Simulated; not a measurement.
Input:

Input:
```yaml
crystal:
  lattice:
    - [-2.615, 2.615, 2.615]
    - [2.615, -2.615, 2.615]
    - [2.615, 2.615, -2.615]
  atoms:
    - { symbol: K, position: [0.0, 0.0, 0.0] }
kpoints:
  mp_grid: { grid: [9, 9, 9] }
hamiltonian:
  xc: r2scan
  dispersion: d4
  pseudopotentials: { kind: paw }
scf:
  occupations: { method: gaussian, width: 0.1 }
relax:
  f_tol: 0.02
  max_steps: 150
  cell: {}
output: { eigenvalues: true }
```

Output (shortened):

```
Pseudopotential: K, paw, valence charge 9
Functional definition: r2SCAN
Crystal: 1 atoms, lattice volume = 71.528 Å³
Basis set: ecut = 500 eV, 1865 PW (Γ), exchange–correlation on 144×144×144 points (64 copies of the dense FFT grid, shifted against one another)
Bands: 9, of which v1, the nominal top of the filled ones, is band 5 counted from 1 (4 counted from 0)
Symmetry: 48 space group operations
Space group: Im-3m (ITA 229), of the structure as read, at distance tolerance 4.2e-5 Å
k-points: 35 of 729
SCF iter   1: F=—  HF=-1542.500761 eV  |F-HF|=—  |Δ(HF+E_count)|=         —  Δρ=2.26e-3  dr2=1.41e-3  dr2_τ=1.42e-4  ethr=1.77e-3  ⟨swp⟩=5.2  Hψ=2346  notcnv=0
preconditioner: auto → none
SCF iter   2: F=—  HF=-1542.501243 eV  |F-HF|=—  |Δ(HF+E_count)|=   4.82e-4  Δρ=1.00e-3  dr2=2.12e-4  dr2_τ=2.89e-5  ethr=1.57e-5  ⟨swp⟩=2.3  Hψ=873  notcnv=0  defer=11
SCF iter   3: F=—  HF=-1542.501619 eV  |F-HF|=—  |Δ(HF+E_count)|=   3.77e-4  Δρ=2.49e-4  dr2=1.64e-5  dr2_τ=5.95e-6  ethr=2.35e-6  ⟨swp⟩=2.4  Hψ=438  notcnv=0  defer=11
SCF iter   4: F=—  HF=-1542.501649 eV  |F-HF|=—  |Δ(HF+E_count)|=   3.01e-5  Δρ=1.95e-5  dr2=7.91e-8  dr2_τ=2.80e-8  ethr=1.82e-7  ⟨swp⟩=2.0  Hψ=429  notcnv=0  defer=11
iter 5 did not close the SCF: its close was put off for the readings that it lacked (scf_convergence_deferred on its scf_iter line)
SCF iter   5: F=-1542.501650 eV  HF=-1542.501650 eV  |F-HF|=2.59e-9  |Δ(HF+E_count)|=   1.78e-7  Δρ=2.99e-6  dr2=6.46e-9  dr2_τ=1.23e-9  ethr=8.79e-10  ⟨swp⟩=2.0  Hψ=462  notcnv=0  defer=11
SCF iter   6: F=-1542.501650 eV  HF=-1542.501650 eV  |F-HF|=2.58e-10  |Δ(HF+E_count)|=  3.16e-10  Δρ=6.18e-7  dr2=2.91e-10  dr2_τ=3.55e-11  ethr=7.18e-11  ⟨swp⟩=3.3  Hψ=1224  notcnv=0
SCF 1 converged in 6 iterations: F = -1542.501650 eV  dr2 = 2.91e-10
relax step   1: F+E_penalty+E_count = -1542.50164962 eV  Δ(F+E_penalty+E_count) = +0.000e0 eV  max|allowed force component| = 0.000e0 eV/Å  Δτ_max = 0.0000 Å  P = +0.206 GPa  Ω = 71.528 Å³  (6 SCF iters, dr2 threshold 1.00e-7 eV, accepted)
Crystal: 1 atoms, lattice volume = 71.968 Å³
iter 1 solved again at ethr=1.24e-7 eV; its pass at ethr=3.10e-3 eV (dr2=1.12e-5 eV) is discarded
SCF iter   1: F=—  HF=-1542.501632 eV  |F-HF|=—  |Δ(HF+E_count)|=         —  Δρ=7.15e-5  dr2=5.27e-6  dr2_τ=1.72e-4  ethr=1.24e-7  ⟨swp⟩=2.0  Hψ=2596  notcnv=0
preconditioner: auto → none
SCF iter   2: F=—  HF=-1542.502168 eV  |F-HF|=—  |Δ(HF+E_count)|=   5.36e-4  Δρ=3.99e-5  dr2=1.03e-6  dr2_τ=4.38e-7  ethr=5.85e-8  ⟨swp⟩=2.3  Hψ=484  notcnv=0
SCF iter   3: F=—  HF=-1542.502168 eV  |F-HF|=—  |Δ(HF+E_count)|=   5.25e-7  Δρ=2.00e-5  dr2=2.43e-7  dr2_τ=2.53e-8  ethr=1.14e-8  ⟨swp⟩=2.5  Hψ=473  notcnv=0
SCF iter   4: F=-1542.502168 eV  HF=-1542.502168 eV  |F-HF|=4.77e-10  |Δ(HF+E_count)|=   5.94e-8  Δρ=1.62e-6  dr2=1.88e-9  dr2_τ=1.07e-10  ethr=1.11e-9  ⟨swp⟩=5.3  Hψ=1729  notcnv=0
SCF 2 converged in 4 iterations: F = -1542.502168 eV  dr2 = 1.88e-9
relax step   2: F+E_penalty+E_count = -1542.50216817 eV  Δ(F+E_penalty+E_count) = -5.185e-4 eV  max|allowed force component| = 0.000e0 eV/Å  Δτ_max = 0.0000 Å  P = +0.180 GPa  Ω = 71.968 Å³  energy of the carried Pulay correction = -1.148e-5 eV  (4 SCF iters, …
Crystal: 1 atoms, lattice volume = 75.182 Å³
iter 1 solved again at ethr=3.42e-6 eV; its pass at ethr=3.10e-3 eV (dr2=3.08e-4 eV) is discarded
SCF iter   1: F=—  HF=-1542.474583 eV  |F-HF|=—  |Δ(HF+E_count)|=         —  Δρ=5.81e-4  dr2=3.31e-4  dr2_τ=8.73e-3  ethr=3.42e-6  ⟨swp⟩=2.0  Hψ=2713  notcnv=0
preconditioner: auto → none
SCF iter   2: F=—  HF=-1542.503941 eV  |F-HF|=—  |Δ(HF+E_count)|=   2.94e-2  Δρ=3.61e-4  dr2=8.65e-5  dr2_τ=3.62e-5  ethr=3.42e-6  ⟨swp⟩=2.3  Hψ=640  notcnv=0
SCF iter   3: F=—  HF=-1542.503946 eV  |F-HF|=—  |Δ(HF+E_count)|=   4.54e-6  Δρ=1.81e-4  dr2=2.08e-5  dr2_τ=2.42e-6  ethr=9.61e-7  ⟨swp⟩=2.3  Hψ=471  notcnv=0
SCF iter   4: F=—  HF=-1542.503946 eV  |F-HF|=—  |Δ(HF+E_count)|=   3.72e-7  Δρ=1.42e-5  dr2=1.73e-7  dr2_τ=9.29e-9  ethr=2.31e-7  ⟨swp⟩=2.0  Hψ=468  notcnv=0
SCF iter   5: F=—  HF=-1542.503946 eV  |F-HF|=—  |Δ(HF+E_count)|=   6.05e-8  Δρ=1.41e-5  dr2=1.64e-7  dr2_τ=1.95e-8  ethr=9.01e-10  ⟨swp⟩=5.7  Hψ=1832  notcnv=0
SCF iter   6: F=-1542.503946 eV  HF=-1542.503946 eV  |F-HF|=1.01e-8  |Δ(HF+E_count)|=   1.24e-8  Δρ=6.59e-6  dr2=3.61e-8  dr2_τ=3.68e-9  ethr=9.01e-10  ⟨swp⟩=2.0  Hψ=1068  notcnv=0
SCF 3 converged in 6 iterations: F = -1542.503946 eV  dr2 = 3.61e-8
relax step   3: F+E_penalty+E_count = -1542.50394567 eV  Δ(F+E_penalty+E_count) = -1.778e-3 eV  max|allowed force component| = 0.000e0 eV/Å  Δτ_max = 0.0000 Å  P = +0.011 GPa  Ω = 75.182 Å³  energy of the carried Pulay correction = -9.328e-5 eV  (6 SCF iters, …
Crystal: 1 atoms, lattice volume = 75.182 Å³
iter 1 solved again at ethr=5.65e-8 eV; its pass at ethr=3.10e-3 eV (dr2=5.08e-6 eV) is discarded
SCF iter   1: F=—  HF=-1542.504048 eV  |F-HF|=—  |Δ(HF+E_count)|=         —  Δρ=3.97e-5  dr2=1.39e-7  dr2_τ=5.16e-7  ethr=5.65e-8  ⟨swp⟩=3.2  Hψ=3399  notcnv=0
preconditioner: auto → none
SCF iter   2: F=—  HF=-1542.504048 eV  |F-HF|=—  |Δ(HF+E_count)|=   5.65e-7  Δρ=1.99e-5  dr2=3.32e-8  dr2_τ=2.88e-8  ethr=1.55e-9  ⟨swp⟩=2.0  Hψ=441  notcnv=0
SCF iter   3: F=—  HF=-1542.504048 eV  |F-HF|=—  |Δ(HF+E_count)|=   1.58e-8  Δρ=8.09e-7  dr2=2.48e-10  dr2_τ=6.65e-11  ethr=3.69e-10  ⟨swp⟩=2.1  Hψ=475  notcnv=0
SCF iter   4: F=—  HF=-1542.504048 eV  |F-HF|=—  |Δ(HF+E_count)|=   1.01e-9  Δρ=5.79e-7  dr2=2.01e-10  dr2_τ=4.32e-11  ethr=2.76e-12  ⟨swp⟩=2.0  Hψ=475  notcnv=0
SCF iter   5: F=—  HF=-1542.504048 eV  |F-HF|=—  |Δ(HF+E_count)|=  3.98e-10  Δρ=2.32e-7  dr2=3.48e-11  dr2_τ=1.67e-12  ethr=2.23e-12  ⟨swp⟩=2.0  Hψ=475  notcnv=0
SCF iter   6: F=-1542.504048 eV  HF=-1542.504048 eV  |F-HF|=2.27e-12  |Δ(HF+E_count)|=  1.52e-11  Δρ=3.30e-8  dr2=3.89e-13  dr2_τ=6.34e-14  ethr=1.00e-12  ⟨swp⟩=5.0  Hψ=1031  notcnv=0
SCF 4 converged in 6 iterations: F = -1542.504048 eV  dr2 = 3.89e-13
relax step   4: F+E_penalty+E_count = -1542.50404780 eV  Δ(F+E_penalty+E_count) = -1.021e-4 eV  max|allowed force component| = 0.000e0 eV/Å  Δτ_max = 0.0000 Å  P = +0.012 GPa  Ω = 75.182 Å³  stress off target by 1.17e-2 GPa  SCF on the basis re-selected at …
basis re-selected at this cell: Δ(F+E_penalty+E_count) = -1.021e-4 eV, ΔP = +0.001 GPa vs the last step
SCF converged after 6 iterations
Free energy (F): -1542.504048 eV
Harris-Foulkes:  -1542.504048 eV  (|F-HF|=2.27e-12)
Internal energy: -1542.501128 eV  (E = F + TS)
E sigma→0 (E₀):  -1542.502588 eV
Entropy (-TS):   -0.002920 eV (-2.920 meV/atom)
Fermi energy:    1.728003 eV
--- Per-component energies (eV) ---
  E_band       = -150.311527
  E_kinetic    = 252.190318
  E_local      = -758.741091  (includes V_loc(G=0)·N_el)
  E_nonlocal   = 12.771048
  E_hartree    = 270.744598
  E_xc         = -132.233935
  E_vxc        = -184.024947  (∫ρ·V_xc dr)
  E_paw        = -787.897174  (= ΣΔE_a)
  E_vpaw       = -25.172463  (= ΣTr[D̂ρ^β])
  E_aug_tail   = -0.000002  (compensation charges beyond the density's cutoff)
  E_vtau       = 11.176428  (kinetic-family band-sum trace: ∫τ·v_τ [+ j·A + Jᵃ·Aᵃ] dr)
  E_ewald      = -399.118250
  E_disp       = -0.020456  (pairwise vdW)
  E_core_change = -0.196185  (= ΣΔE_core)
  E_smearing   = -0.002920  (= −TS)
  E_closure    =  0.000000  (closes the sum)
  Σ components = -1542.504048   (vs F -1542.504048, Δ=0.00e0)
  [band-id]    e_kinetic+e_local+e_nonlocal+2·e_hartree+e_vxc+e_vpaw+e_augmentation_tail+e_vtau = -150.311513   (vs E_band -150.311527, Δ=1.33e-5)
--- Forces (eV/Å), atoms counted from 1 ---
  atom   1  K      0.00000000     0.00000000     0.00000000
  max |Σ_I F_I| component: 0.0 eV/Å
--- Stress (GPa, compression-positive) ---
        0.011703       0.000000       0.000000
        0.000000       0.011703       0.000000
        0.000000       0.000000       0.011703
  P = ⅓ Tr σ = 0.0117 GPa (0.117 kbar)
--- Band table (eV; the first three rows and the last of 35) ---
  k-point 0: bands = ["-31.8715", "-14.5448", "-14.5448", "-14.5448", "-0.5486", "6.4552", "6.4552", "6.4552", "7.3918"]
  k-point 1: bands = ["-31.8711", "-14.5526", "-14.5473", "-14.5448", "-0.3880", "6.1581", "6.2402", "6.5791", "7.1593"]
  k-point 2: bands = ["-31.8699", "-14.5721", "-14.5538", "-14.5448", "0.0818", "5.1940", "5.8137", "6.9448", "7.1793"]
  k-point 34: bands = ["-31.8648", "-14.5913", "-14.5900", "-14.5900", "3.2984", "3.5860", "5.4224", "5.4224", "5.4769"]
--- Relaxed structure (3 steps of the walk, 3 accepted, 1 SCFs on fresh bases) ---
  F+E_penalty+E_count = -1542.50404780 eV   max|allowed force component| = 0.000e0 eV/Å   (the final SCF, on the basis selected at the relaxed cell)
  cell:  # Å, volume = 75.1823 Å³
    - [-2.6587968546876555, 2.6587968546876555, 2.6587968546876555]
    - [2.6587968546876555, -2.6587968546876555, 2.6587968546876555]
    - [2.6587968546876555, 2.6587968546876555, -2.6587968546876555]
  atoms:
    - { symbol: K, position: [0.0, 0.0, 0.0] }
```

Cost: around 16 core-seconds (rough) on shared cores.

The r²SCAN+D4 relaxation kept the symmetry of its start. The pairwise dispersion correction was not fitted to metals.

Potentials: the later of the program's two PAW sets.

The program is a plane-wave DFT code.
